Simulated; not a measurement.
Consider the following.

Ag:
```
Ag
1.0
   -2.59944     2.59944     1.36210
    2.59944    -2.59944     1.36210
    2.59944     2.59944    -1.36210
Ag
2
Direct
  0.00000   0.00000   0.00000
  0.75000   0.25000   0.50000
```

This is the PBEsol-relaxed structure.

Problem. All from PBEsol (plane waves, PAW), unless another level is named. Give the highest zone-centre frequency.

Solution. 177 cm⁻¹.

Problem. Give the bulk modulus (Birch–Murnaghan fit).

Solution. 96.2 GPa.

Space group I4_1/amd (β-Sn type). The start of the workflow was typed in or built on a structure type; neither database checked (COD, Materials Project) lists it. It is not the phase usual at ambient conditions (space group No. 225). The cell was relaxed with PBEsol under the symmetry of its start; of distortions, only those at the zone centre were tested. The run is not spin-polarised. As this level gives no gap, phonon frequencies hold no LO–TO term and depend on the k-mesh and smearing (Fermi–Dirac, 0.1 eV here).

Potentials: the earlier of the program's two PAW sets. The files were generated under PBE; for other functionals the program regenerates the frozen cores, and for LDA and PBEsol the local potential too.
